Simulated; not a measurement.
A starting guess for InP:

```
CELL_PARAMETERS angstrom
      3.97083     0.00000     0.00000
     -1.98542     3.43884     0.00000
      0.00000     0.00000     5.53437
ATOMIC_POSITIONS crystal
  In 0.00000 0.00000 0.00000
  In 0.00000 0.00000 0.50000
  P  0.33333 0.66667 0.25000
  P  0.66667 0.33333 0.75000
```

Question: What pressure does PBE (plane waves, PAW) find here?

Answer: 17.5 GPa.

Question: Cell and atoms are relaxed under the start's symmetry. What changes?

Answer: The volume grows by 14.3 % and the energy changes by -324 meV/atom; space group P6_3/mmc. Structure at the end of this first relaxation, on a coarse k-mesh:
```
CELL_PARAMETERS angstrom
      3.87452     0.00000     0.00000
     -1.93726     3.35543     0.00000
      0.00000     0.00000     6.64702
ATOMIC_POSITIONS crystal
  In 0.00000 0.00000 0.00000
  In 0.00000 0.00000 0.50000
  P  0.33333 0.66667 0.25000
  P  0.66667 0.33333 0.75000
```

The cell is a constructed one: a structure type filled with these elements; neither database checked (COD, Materials Project) lists it. It is not the phase usual at ambient conditions (space group No. 216). The PBE relaxation kept the symmetry of its start; whether a distortion lowers the energy is not shown.

Potentials: the later of the program's two PAW sets.
